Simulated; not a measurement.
ZnO (rock salt, Fm-3m), a = 4.2650 Å, b = 4.2650 Å, c = 4.2650 Å, α = 90.00°, β = 90.00°, γ = 90.00°; the cell used has 2 atoms.

Relaxed with PBEsol. Independent-particle spectrum: no excitons, no local fields, no scissors shift; 0.1 eV broadening; ε₁ of the summed bands alone.

Q: Tabulate the dielectric function from PBEsol (plane waves, PAW).

A: 

| E (eV) | ε₁ xx | ε₂ xx |
|---|---|---|
| 0.0 | 5.31 | 0.00 |
| 0.5 | 5.34 | 0.00 |
| 1.0 | 5.45 | 0.00 |
| 1.5 | 5.66 | 0.00 |
| 2.0 | 6.09 | 0.00 |
| 2.5 | 6.92 | 0.90 |
| 3.0 | 6.64 | 1.67 |
| 3.5 | 6.42 | 2.18 |
| 4.0 | 6.21 | 2.61 |
| 4.5 | 6.06 | 3.01 |
| 5.0 | 6.14 | 3.54 |
| 5.5 | 4.63 | 5.22 |
| 6.0 | 3.71 | 4.05 |
| 6.5 | 4.03 | 3.33 |
| 7.0 | 6.28 | 3.39 |
| 7.5 | 2.11 | 8.55 |
| 8.0 | 0.03 | 4.77 |
| 8.5 | 1.13 | 3.05 |
| 9.0 | 1.74 | 3.03 |
| 9.5 | 2.16 | 3.33 |
| 10.0 | 1.53 | 3.62 |
| 10.5 | 1.13 | 2.93 |
| 11.0 | 1.84 | 2.45 |
| 11.5 | 2.56 | 2.80 |
| 12.0 | 2.22 | 3.92 |

Q: From ε at 3.8 eV (xx: 6.29 + 2.44i), find n, k, the normal reflectivity and the absorption coefficient.

A: n = 2.55, k = 0.478, R = 21 %, α = 2kE/ħc = 180000 cm⁻¹.

With all bands, ε∞ without local fields is 5.53. DFPT, with local fields, gives 5.43.

This is a known high-pressure phase of the composition, computed here at zero pressure and temperature. The cell was relaxed with PBEsol under the symmetry of its start; phonons on a q-mesh show no instability.

Potentials: the earlier of the program's two PAW sets. The files were generated under PBE; for other functionals the program regenerates the frozen cores, and for LDA and PBEsol the local potential too.
